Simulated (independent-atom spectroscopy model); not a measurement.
## Ca₅Sn₃: microprobe k-ratios

Material: Ca₅Sn₃, density 3.592 g/cm³ (from a DFT-relaxed cell). Simulated microprobe data: single-scattering Monte Carlo (8000 tracks, Dirac elastic cross sections, Joy-Luo stopping), k-ratios against notional pure-element standards, absorption on the way out, no fluorescence or Coster-Kronig feeding. H to Be give no line.

Input settings:

```yaml
task: "epma"
elements: ["Ca", "Sn"]
counts: [5, 3]
density: 3.592   # g/cm^3
beam_energy: 10.0   # keV
take_off_angle: 40   # deg
```

Beam 10 keV at normal incidence, take-off angle 40°.

| line | mass share (%) | k-ratio | k / mass fraction | escaping fraction | mean depth (nm) |
| --- | --- | --- | --- | --- | --- |
| Ca Kα | 36.0 | 0.422 | 1.17 | 0.97 | 200 |
| Sn Lα | 64.0 | 0.578 | 0.90 | 0.96 | 200 |

Run: 0.34 s of CPU time on 1 thread of Intel(R) Xeon(R) Processor @ 2.60GHz (shared host), peak memory 0.87 GiB. The time includes the standards where they had not yet been cached.
